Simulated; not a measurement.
# Property card for SiC

SiC (CsCl type, space group No. 221), a = b = c = 2.6194 Å, α = β = γ = 90.00°.

Space group Pm-3m (No. 221), CsCl type; conventional cell a = b = c = 2.619 Å, α = β = γ = 90.00°.

Method: r²SCAN in a plane-wave PAW code. Geometry: relaxed at this level of theory. Other levels are named where they apply.

**Cell and energy**

- Volume per atom: 8.99 Å³
- Density: 3.70 g/cm³
- Formation energy from the elements (no fitted shifts): 2.04 eV/atom

**Electronic structure**

Electronic character: metallic (no gap)
Density of states at the Fermi level: 0.38 states/eV per atom (mean over ±0.08 eV)

**Mechanics**

Bulk modulus (Birch–Murnaghan fit): 187 GPa
Pressure derivative B′: 4.8
Elastic constants (relaxed ions, GPa): C11 = 268, C12 = 145, C44 = -76.0
Mechanical stability: unstable (C has a negative eigenvalue)

**Charges**

* **Bader charges**: Si +1.51, C -1.51 e

A made-up cell: these elements were put on the sites of a structure type; neither database checked (COD, Materials Project) lists it. It is not the phase usual at ambient conditions (space group No. 186, 216). The r²SCAN relaxation kept the symmetry of its start. As this level gives no gap, shear constants depend on the k-mesh and smearing (Fermi–Dirac, 0.1 eV here). The references are the lowest solids computed at this level, not always the standard phases.

Potentials: the earlier of the program's two PAW sets. The files were generated under PBE; for other functionals the program regenerates the frozen cores, and for LDA and PBEsol the local potential too.
